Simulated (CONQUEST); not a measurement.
Consider a self-consistent single point of Au (Fm-3m, 4 atoms in the cell; from Materials Project mp-81, changed as shown).

```yaml
crystal:
  lattice:
    - [4.25472, 0.00000, 0.00000]
    - [0.00000, 4.25472, 0.00000]
    - [0.00000, 0.00000, 4.25472]
  atoms:
    - { symbol: Au, position: [0.00000, 0.00000, 0.00000] }
    - { symbol: Au, position: [0.00000, 0.50000, 0.50000] }
    - { symbol: Au, position: [0.50000, 0.00000, 0.50000] }
    - { symbol: Au, position: [0.50000, 0.50000, 0.00000] }
```

Method: PBE, numerical atomic orbitals double-zeta with polarisation (the shipped basis), PseudoDojo norm-conserving potentials made for PBE (CONQUEST).

CONQUEST settings:

```
setting                                         value
---------------------  ------------------------------
basis                                             DZP
Diag.MPMeshX, Y, Z                           12 12 12
potentials             PseudoDojo norm-conserving PBE
Grid.GridCutoff                                140 Ha
DM.SolutionMethod                              diagon
Diag.kT                                   0.001837 Ha
Diag.GammaCentred                                true
minE.SCTolerance                              1.0e-06
SC.MaxIters                                       100
SC.LinearMixingFactor                             0.3
SC.KerkerPreCondition                            true
SC.KerkerFactor                            0.1 1/bohr
AtomMove.TypeOfRun                             static
```

Results:

Number of valence electrons: 76
Number of bands: 76
Number of k-points after the program's reduction: 1063
Size of the basis: 76
Number of SCF iterations: 8
FFT grid: 48 × 48 × 48
Free energy E − TS: -16129.6351 eV
Fermi level (on the code's own zero): -4.36 eV
Pressure: -6.56 GPa

Stress (GPa, positive for compression):
```
-6.56   0.00   0.00
 0.00  -6.56   0.00
 0.00   0.00  -6.56
```

For comparison: a first run was changed to give this one (lattice scaled by 1.02), and from it to this one the free energy goes up by 27.3 meV/atom and the pressure goes from 0.04 to -6.56 GPa.

The program uses no crystal symmetry, so grid and mesh can part values that symmetry would make equal. The atom-centred basis is finite, which shifts total energies and pressures against plane waves. The structure comes from a collection of computed structures, made at another level of theory; the collection holds predicted forms beside known ones.

Cost on one core: very roughly 3 core-minutes.
